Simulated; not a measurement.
An input:

Input:
```yaml
crystal:
  lattice:
    - [3.176205458, 0.0, 0.0]
    - [0.0, 3.176205458, 0.0]
    - [0.0, 0.0, 3.176205458]
  atoms:
    - { symbol: Pt, position: [0.0, 0.0, 0.0] }
    - { symbol: Mo, position: [0.5, 0.5, 0.5] }
kpoints:
  mp_grid: { grid: [13, 13, 13] }
basis: { xc_grid: 2 }
hamiltonian:
  xc: pbe
  pseudopotentials: { paw: { folder: ./paw }, kind: paw }
scf:
  occupations: { method: gaussian, width: 0.1 }
relax:
  f_tol: 0.01
  max_steps: 60
  cell: { stress_tol: 0.015 }
output: { eigenvalues: true }
```

### Question
How many symmetry operations and irreducible k-points will the run report?

### Answer
48 operations, 84 of 2197 k-points.

### Question
With a cutoff of 420 eV, how many plane waves at Γ?

### Answer
619.

It took very roughly 10 core-seconds on shared server cores.

Space group Pm-3m (CsCl type). The start of the workflow was typed in or built on a structure type; neither database checked (COD, Materials Project) lists it. Whether it is the stable phase at ambient conditions was not checked. Symmetry was held in the PBE relaxation; whether a distortion lowers the energy is not shown. No spin polarisation was allowed. Its formation energy is positive at this level, so the cell may be metastable or incomplete. Scalar-relativistic: spin–orbit coupling is off unless named, which matters more the heavier the elements.

Potentials: the earlier of the program's two PAW sets.

The program is a plane-wave DFT code.
